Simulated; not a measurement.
MgSe (zinc blende), relaxed with HSE06 (plane waves, PAW): a = b = c = 5.9537 Å, α = β = γ = 90.00°.

gap (eV): 3.60
B₀ by P(V) fit (GPa): 48.9

Task: The same phase is relaxed and computed with PBE in the same code. What are the cell and these values now?

Result: a = b = c = 5.9951 Å, α = β = γ = 90.00°.

gap (eV): 2.54
B₀ by P(V) fit (GPa): 44.9

Standing as an ambient phase not checked: MgSe, zinc blende. All cells were relaxed under the symmetry of their starts (and spin orders); stability against distortions was not tested throughout. Spin–orbit coupling is left out wherever it is not named.

Potentials: the later of the program's two PAW sets.

The program is a plane-wave DFT code.
